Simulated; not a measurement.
## From formation energies to a reaction energy: ZnCd2Se3

Computed with DFT PBE, scalar-relativistic, plane waves, PAW. Settings: cutoff 420 eV, Γ-centred meshes spaced at most about 0.3 Å⁻¹ (2π included), Gaussian smearing. No spin polarisation.

The zero of energy is the elements' standard structures at the same level; no fitted shifts are applied.

Temperature and zero-point effects are left out. The reference form of Se is held partly by dispersion forces, which this level lacks.

A trial structure of ZnCd2Se3 (reached from: Zn and Cd ordered on wurtzite sites; relaxed: space group P3m1 (No. 156), a = 4.262 Å, c = 21.100 Å) has a formation energy of -0.635 eV/atom. At its composition the lowest mixture among the elements and 9 reference phases computed alike (others may be missing) consists of these:

```
       phase             source  ΔE_f (eV/atom)
CdSe (F-43m)  Materials Project          -0.633
ZnSe (F-43m)  Materials Project          -0.713
```

Question: Write the balanced decomposition and find its energy per atom, per formula unit and per mole of formula units.

Answer: Balancing Zn, Cd and Se gives ZnCd2Se3 → 2 CdSe + ZnSe. The left side holds 6 atoms, and the products take 4/6 (CdSe) and 2/6 (ZnSe) of them. The mixture therefore lies at 4/6 × (-0.633) + 2/6 × (-0.713) = -0.660 eV/atom. The reaction energy is -0.660 − (-0.635) = -0.025 eV/atom. Times 6 atoms that is -0.150 eV per ZnCd2Se3, and times 96.485 it is -14 kJ per mole of ZnCd2Se3. Decomposition is downhill, so the trial structure is unstable against this mixture. A margin this small is within the errors of the functional.
